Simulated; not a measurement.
**CmF3 in the ReO3-type structure**

Computed with an electronic-structure code (plane waves, PAW, 420 eV cutoff): PBE+U (U_eff = 4 eV on Cm 5f), scalar-relativistic, collinear spin, Γ-centred 6×6×6 mesh, 0.05 eV Gaussian smearing; PAW files: the program's generated set soft_2.

```
Cm F
1.0
     4.60451    0.00000    0.00000
     0.00000    4.60451    0.00000
     0.00000    0.00000    4.60451
Cm F
1 3
Direct
  0.00000 0.00000 0.00000
  0.50000 0.00000 0.00000
  0.00000 0.00000 0.50000
  0.00000 0.50000 0.00000
```

This is a trial structure made by placing the elements on a prototype's sites, so it needn't be the stable form. The ideal cubic cell shuts out tilts of the octahedra, which such structures often take.

The geometry is fixed. Moments are started on Cm in several ways. q is the propagation vector of an order in a doubled cell, in units of this cell's reciprocal vectors; doubled cells take an equivalent mesh or are counted from a ferromagnetic run in the same cell, unless said otherwise. Energies count from the first row, the state in which the cell was relaxed.

The starts:
- ferromagnetic
- no spin polarisation
- antiparallel, q = (0, 0, 1/2)
- antiparallel, q = (0, 1/2, 1/2)
- antiparallel, q = (1/2, 1/2, 1/2)

Problem. Which start ends lowest?

Solution. None is resolved: all magnetic starts end within 0.3 meV/atom of each other.

```tsv
start	largest typed moment (μB)	ΔE (meV/atom)	gap on the mesh (eV)	P (GPa)	final spin moments (μB)
ferromagnetic	7.04*	0.0	5.08	0.0	Cm 6.39
no spin polarisation	0.00	1923.5	metal	-2.7	none
antiparallel, q = (0, 0, 1/2)	7.00*	-0.1	5.23	0.0	Cm 6.39, -6.39
antiparallel, q = (0, 1/2, 1/2)	7.00*	-0.2	5.30	0.0	Cm 6.39, -6.39
antiparallel, q = (1/2, 1/2, 1/2)	7.00*	-0.3	5.71	0.0	Cm 6.39, -6.39
```

A star marks runs that didn't start from the typed moments alone: they went on from the state of an earlier run.

The row without spin polarisation prices the pairing of the open shell's electrons, in one of several fillings that the shell can take under U, not a magnetic ordering energy.

Only orders that fit these small cells were tried, so the real crystal's order may be another.

Hund's first rule gives Cm³⁺ with 7 f electrons 7 unpaired spins, a spin moment of 7 μB; the run has 6.39 μB on Cm (atomic spheres) and 7.10 f electrons on orthogonalised orbitals. The moment is close to the ion's, so in this run the shell is localised and nearly fully polarised.

Scalar-relativistic only: spin–orbit splittings of the heavy atoms' levels are missing. Site moments are of spin, integrated over atomic spheres.

The open shells may stand above their lowest state.

Timing: 7 of the runs behind this (inputs of 4 to 8 atoms) took 16 to 85 s of wall time each (median 37 s), on 2 threads (processor not recorded). The program was a development build.
